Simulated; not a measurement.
The slice is one period of a {100} plane through atoms; its size isn't given.

All values below come from PBEsol (plane waves to 420 eV, PAW, scalar-relativistic). Inside the PAW spheres the values are not all-electron values, and peaks at nuclei hang on which shells count as valence.

```
|@@@@@%#*=-..         ..-=*#%@@@@|
|@@@@%%#+=:..         ..:=+#%%@@@|
|@@@@%#*+=:..         ..:=+*#%@@@|
|@@%%%#*=-:.............:-=*#%%%@|
|%%%##*+=-:.............:-=+*##%%|
|###**+=-:::..:::::::..:::-=+**##|
|**++==-:::::::::::::::::::-==++*|
|====--:::::::-------:::::::--===|
|--:::::::::-----------:::::::::-|
|......::::---=======---::::.....|
| ......::--===========--::......|
|    ...::--===+++++===--::...   |
|    ..::--===+++++++===--::..   |
|    ..::--==+++++++++==--::..   |
|    ..::--==+++++++++==--::..   |
|    ..::--==+++++++++==--::..   |
|    ..::--==+++++++++==--::..   |
|    ..::--==+++++++++==--::..   |
|    ..::--===+++++++===--::..   |
|    ...::--===+++++===--::...   |
| ......::--===========--::......|
|......::::---=======---::::.....|
|--:::::::::-----------:::::::::-|
|====--:::::::-------:::::::--===|
|**++==-:::::::::::::::::::-==++*|
|###**+=-:::..:::::::..:::-=+**##|
|%%%##*+=-:.............:-=+*##%%|
|@@%%%#*=-:.............:-=*#%%%@|
|@@@@%#*+=:..         ..:=+*#%@@@|
|@@@@%%#+=:..         ..:=+#%%@@@|
|@@@@@%#*=-..         ..-=*#%@@@@|
|@@@@@%#*=-.           .-=*#%@@@@|
```
Scale: ten equal steps from -0.67 (start of ' ') to 1.01 (end of '@'), in the order ' .:-=+*#%@'. Values: log₁₀ of the valence density in e/Å³. The map has 32 points along u (one character each, u = 0 at the left) and 32 along v (v = 0 in the bottom row). The scale is logarithmic, as a density can span decades between atoms and voids.

```
|xxxxx##*=:    ..:..    :=*##xxxx|
|xxxx*##*=.   .:::::.   .=*##*xxx|
|xxx*#%#*-.  .:-===-:.  .-*#%#*xx|
|xx*#%%#+-. .:-=+*+=-:. .-+#%%#*x|
|###%%#*=:..:-+*###*+-:..:=*#%%##|
|#####*=:..:=+#%%%%%#+=:..:=*####|
|****+=:..:=*#%@@@@@%#*=:..:=+***|
|===--:..:=*#@@@@@@@@@#*=:..:--==|
|::.....:=*#@@@@@@@@@@@#*=:.....:|
|     .:=*#@@@@@@@@@@@@@#*=:.    |
|    .:=*#@@@@@%%#%%@@@@@#*=:.   |
|   .:-+#@@@@%%*xxx*%%@@@@#+-:.  |
|  .:-+#%@@@@%*xxxxx*%@@@@%#+-:. |
|..:-=*%@@@@%*xxxxxxx*%@@@@%*=-:.|
|..:=+#%@@@@%xxxxxxxxx%@@@@%#+=:.|
|.::=*#%@@@@#xxxxxxxxx#@@@@%#*=::|
|..:=+#%@@@@%xxxxxxxxx%@@@@%#+=:.|
|..:-=*%@@@@%*xxxxxxx*%@@@@%*=-:.|
|  .:-+#%@@@@%*xxxxx*%@@@@%#+-:. |
|   .:-+#@@@@%%*xxx*%%@@@@#+-:.  |
|    .:=*#@@@@@%%#%%@@@@@#*=:.   |
|     .:=*#@@@@@@@@@@@@@#*=:.    |
|::.....:=*#@@@@@@@@@@@#*=:.....:|
|===--:..:=*#@@@@@@@@@#*=:..:--==|
|****+=:..:=*#%@@@@@%#*=:..:=+***|
|#####*=:..:=+#%%%%%#+=:..:=*####|
|###%%#*=:..:-+*###*+-:..:=*#%%##|
|xx*#%%#+-. .:-=+*+=-:. .-+#%%#*x|
|xxx*#%#*-.  .:-===-:.  .-*#%#*xx|
|xxxx*##*=.   .:::::.   .=*##*xxx|
|xxxxx##*=:    ..:..    :=*##xxxx|
|xxxxx##*=:    .....    :=*##xxxx|
```
Scale: ten equal steps from 0.09 (start of ' ') to 0.80 (end of '@'), in the order ' .:-=+*#%@'. Values: electron localisation function (ELF). The map has 32 points along u (one character each, u = 0 at the left) and 32 along v (v = 0 in the bottom row). Points within 0.4 Å of a nucleus are blanked (x), as the pseudised field means little there.

### Question
Which relaxed crystal do these maps come from?
(A) TiC (rock salt)
(B) hypothetical InSb (rock salt)
(C) hypothetical HgS (rock salt)

### Answer
A, TiC (rock salt). Atoms on the slice: C at (0.50, 0.50); Ti at (0.00, 0.00)

All were relaxed with their symmetry unable to fall. HgS was placed on the rocksalt prototype; in this space group it isn't among the measured cells at hand, so it is a hypothetical phase, unless it forms under other conditions; the measured ambient cells at hand have space group No. 152 or 216. InSb was placed on the rocksalt prototype; in this space group it isn't among the measured cells at hand, so it is a hypothetical phase, unless it forms under other conditions; the measured ambient cells at hand have space group No. 216. Spin-orbit coupling is left out. TiC is run without spin polarisation.
